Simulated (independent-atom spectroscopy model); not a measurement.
# Ion backscattering of Ba₃SrIr₂O₉

Material: Ba₃SrIr₂O₉, density 7.102 g/cm³ (from a DFT-relaxed cell). Calculated for a thin film: kinematic factor at the mean atomic weight, Rutherford cross section in the laboratory frame with L'Ecuyer screening, area = atoms × cross section. Energy loss, isotope splitting and nuclear resonances are left out, resolution is ideal, and atoms about as light as the ion give no peak.

Conditions: 1.5 MeV ⁴He ions, scattering angle 150°.

```csv
energy (keV),assignment,relative intensity,kinematic factor,cross section (b/sr)
577,O,4.4,0.3848,0.151
1265,Sr,12.3,0.8431,3.77
1345,Ba,79.9,0.8969,8.17
1388,Ir,100.0,0.9252,15.3
```

**Question.** How do the shares of the listed intensity compare with the atomic fractions?

**Answer.** Ir: 50.9 % of the intensity, 13.3 % of the atoms; Ba: 40.6 % of the intensity, 20.0 % of the atoms; Sr: 6.3 % of the intensity, 6.7 % of the atoms; O: 2.3 % of the intensity, 60.0 % of the atoms. The Rutherford cross section grows roughly as Z².
